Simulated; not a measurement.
Computed properties of ZrO2

ZrO$_{2}$:
```
CELL_PARAMETERS angstrom
      5.18927     0.00000     0.00000
      0.00000     5.24175     0.00000
     -0.90378     0.00000     5.30262
ATOMIC_POSITIONS crystal
  Zr 0.72429 0.95615 0.78985
  Zr 0.27571 0.04385 0.21015
  Zr 0.27571 0.45615 0.71015
  Zr 0.72429 0.54385 0.28985
  O  0.06488 0.17384 0.85019
  O  0.93512 0.82616 0.14981
  O  0.93512 0.67384 0.64981
  O  0.06488 0.32616 0.35019
  O  0.54892 0.25674 0.02471
  O  0.45108 0.74326 0.97529
  O  0.45108 0.75674 0.47529
  O  0.54892 0.24326 0.52471
```

Space group P2_1/c (No. 14); conventional cell a = 5.1893 Å, b = 5.2417 Å, c = 5.3791 Å, α = 90.00°, β = 99.67°, γ = 90.00°.

Method: DFT-PBE with PAW potentials. Geometry: relaxed at this level of theory. Other levels are named where they apply.

### Cell and energy

* **Volume per atom**: 12.02 Å³
* **Density**: 5.67 g/cm³
* **Formation energy from the elements (no fitted shifts)**: -3.40 eV/atom

### Electronic structure

- Band gap: 3.66 eV (indirect)
- Valence-band maximum: at Γ
- Conduction-band minimum: at Y2 (k = 0.500, 0.000, 0.000 in fractions of the reciprocal vectors)
- Smallest direct gap on the standard path: 3.72 eV
- Hole effective mass: 2.8 along y, 1.4 along z (mₑ)
- Hole effective mass with spin–orbit coupling: 2.8 along y, 1.4 along z (mₑ)
- Gap with spin–orbit coupling: 3.66 eV

The PBE relaxation kept the symmetry of its start. The run is not spin-polarised. The references are the lowest solids computed at this level, not always the standard phases (solids in place of the gases). Scalar-relativistic: spin–orbit coupling is off unless named, which matters more the heavier the elements.

Potentials: the earlier of the program's two PAW sets.
